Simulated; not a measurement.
# How far is this CoH4 from the hull?

Level of theory: DFT PBE, scalar-relativistic, plane waves, PAW. Settings: cutoff 420 eV, Γ-centred meshes spaced at most about 0.3 Å⁻¹, and about 0.25 Å⁻¹ or finer for metals (2π included), Gaussian smearing. No spin polarisation.

Energies over the elements count from the elements' standard structures at the same level (H₂ as a molecule), with no fitted energy shifts.

Temperature and zero-point effects are left out. With hydrogen, zero-point motion can shift formation energies by some tens of meV/atom.

The competitors are the elements and 2 reference phases of this chemical system (from databases or known types: Co4H, CoH), relaxed at the same level; other known phases may be missing.

The candidate was reached from: SnI4 type (P-43m).

Space group P-43m (No. 215). a = 2.973 Å, b = 2.973 Å, c = 2.973 Å, α = 90.00°, β = 90.00°, γ = 90.00°
```tsv
atom	site	symmetry	x	y	z
Co	1a	-43m	0.0000	0.0000	0.0000
H	4e	.3m	0.2903	0.7097	0.7097
```

Problem. Is it stable, and against what?

Solution. Not stable. Its formation energy is 0.636 eV/atom. The lowest competing mixture at this composition is this:

| phase | space group | source | share of atoms | ΔE_f (eV/atom) |
| --- | --- | --- | --- | --- |
| Co | - | element | 0.2000 | -0.0002 |
| H₂ gas | - | element | 0.8000 | 0.000 |

The lowest database cell of Co (-0.0002) lies slightly below the reference, hence the non-zero entry.

The mixture lies at 0.000 eV/atom, and the candidate lies 0.64 eV/atom above it. The candidate matches no cell in the subsets of the Crystallography Open Database and the Materials Project at hand. Such a cell could exist only far from equilibrium.
